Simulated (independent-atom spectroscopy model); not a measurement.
## La₃Al₁₁: calculated X-ray and electron spectroscopy data

Density 4.042 g/cm³ (from a DFT-relaxed cell); formula mass 713 g/mol; mass fractions La 58.4 %, Al 41.6 %.

**Photoelectron survey.** Simulated survey. Each area is atoms × Dirac-Hartree-Slater cross section × dipole angular factor (unpolarised light) × TPP-2M mean free path, with flat transmission and tabulated elemental binding energies, so there are no chemical shifts. The TPP-2M gap parameter is set to 0, which shortens the paths if the solid is an insulator. Listed are full shells bound by more than 14 eV, with kinetic energy above 150 eV and area above 1 % of the strongest (a doublet is listed only if both partners pass the cuts on binding and kinetic energy, and then whole if its stronger partner passes 1 %); Auger lines and the 2s levels of N, O and F are left out, and shallow levels are bands in real solids.

Conditions: photon energy 1486.7 eV, 60° between source and analyser.

| binding energy (eV) | assignment | relative intensity |
| --- | --- | --- |
| 16.8 | La 5p3/2 | 3.2 |
| 19.3 | La 5p1/2 | 1.6 |
| 34.3 | La 5s | 1.7 |
| 72.6 | Al 2p | 12.8 |
| 102.5 | La 4d5/2 | 25.1 |
| 105.3 | La 4d3/2 | 17.4 |
| 117.8 | Al 2s | 18.7 |
| 196.0 | La 4p3/2 | 18.3 |
| 205.8 | La 4p1/2 | 8.8 |
| 274.7 | La 4s | 7.3 |
| 836.0 | La 3d5/2 | 100.0 |
| 853.0 | La 3d3/2 | 67.7 |
| 1128.0 | La 3p3/2 | 29.8 |
| 1209.0 | La 3p1/2 | 11.4 |

**Electron mean free paths.** Computed with TPP-2M (inelastic) and free-atom Dirac partial waves (elastic, transport); the effective attenuation length for overlayers is L = λ(1 − 0.738 ω) with albedo ω = λ/(λ + λ_tr). The TPP-2M gap parameter is set to 0, which shortens the paths if the solid is an insulator. Both formulas are extrapolated above 2 keV.

TPP-2M valence count per formula unit: 60; free-electron plasmon energy 16.8 eV.

```
energy (eV)  inelastic λ (nm)  elastic (nm)  transport (nm)  albedo  attenuation length (nm)
        100             0.521         0.294           0.978   0.347                    0.387
        167             0.658         0.393            1.45   0.313                    0.506
        217             0.762         0.456            1.77   0.301                    0.593
        500              1.32         0.732            3.97   0.250                     1.08
       1200              2.55          1.26            11.4   0.183                     2.20
       2000              3.82          1.75            22.5   0.145                     3.41
       3000              5.31          2.31            40.0   0.117                     4.85
       8000              12.0          4.67             175   0.064                     11.5
```

**Electron-excited X-ray lines.** Calculated thin-foil intensities (RBEB ionisation, xraylib yields and rates) for an ideal detector. Only a fixed set of main lines is modelled (Kα, Kβ; from Sc Lℓ, Lη, Lα, Lβ1-4,6,15, Lγ1-3; from Gd Mα and Mβ, which are rough), and Siegbahn partners within 80 eV are merged at their weighted mean. Lines under 0.5 % are left out.

Conditions: 200 keV beam, spectrum up to 10 keV.

```csv
energy (keV),assignment,relative intensity
1.487,"Al Kα1,2",100.0
1.554,"Al Kβ1,3",1.3
4.121,La Lℓ,1.2
4.649,"La Lα1,2",31.2
5.042,La Lβ1,13.8
5.062,La Lβ4,2.1
5.143,La Lβ3,3.3
5.384,"La Lβ2,15",5.1
5.792,La Lγ1,2.3
6.069,"La Lγ2,3",1.3
```

**X-ray optical constants.** Calculated from Henke scattering factors for independent atoms, n = 1 − δ + iβ; rough below about 100 eV and near edges. The attenuation length counts photoabsorption alone, and no critical angle is given where β exceeds 0.3 δ.

```tsv
hν (eV)	δ	β	attenuation length (μm)	critical angle (°)
91.84	-7.622e-04	2.038e-02	0.0527	–
96.4	-1.958e-03	2.022e-02	0.0506	–
1486.7	2.554e-04	8.143e-05	0.815	–
1740	2.094e-04	7.729e-05	0.734	–
2984.3	7.991e-05	1.225e-05	2.70	0.724
4510.8	3.442e-05	2.751e-06	7.95	0.475
6930.3	1.497e-05	1.987e-06	7.16	0.314
7100	1.434e-05	1.823e-06	7.62	0.307
7260	1.377e-05	1.683e-06	8.07	0.301
8170	1.102e-05	1.099e-06	11.0	0.269
9251.7	8.655e-06	6.978e-07	15.3	0.238
```

The total electron density is 1.07 per Å³.
